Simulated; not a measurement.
TlAgTe$_{2}$ in space group I-4m2 (No. 119; Ag on 2c, Tl on 2a, Te on 4e), plane-wave PAW PBE, all energies at zero smearing, with the estimated change up to a 700 eV cutoff added, with one set of potentials and settings (totals compare only within such a set). Cell of 4 atoms (1 Ag, 1 Tl, 2 Te): -32994.756 eV.

```
element                reference phase  E (eV/atom)
-------  -----------------------------  -----------
Ag           R-3m, 3 atoms in the cell   -7590.5531
Tl       P6_3/mmc, 2 atoms in the cell  -11444.1498
Te         P3_221, 3 atoms in the cell   -6979.9590
```

Formation energy per atom, worked out: (-32994.756 − 1×(-7590.5531) − 1×(-11444.1498) − 2×(-6979.9590))/4 = -0.034 eV/atom (-3 kJ per mol of atoms), at 0 K, without zero-point energy or fitted corrections.

The workflow started from an entry of the Crystallography Open Database (COD). Its standing as an ambient phase is unchecked. The cell was relaxed with PBE under the symmetry of its start; whether a distortion lowers the energy is not shown. The run is not spin-polarised. The references are the lowest solids computed at this level, not always the standard phases. Spin–orbit coupling is left out wherever it is not named.

Potentials: the later of the program's two PAW sets.
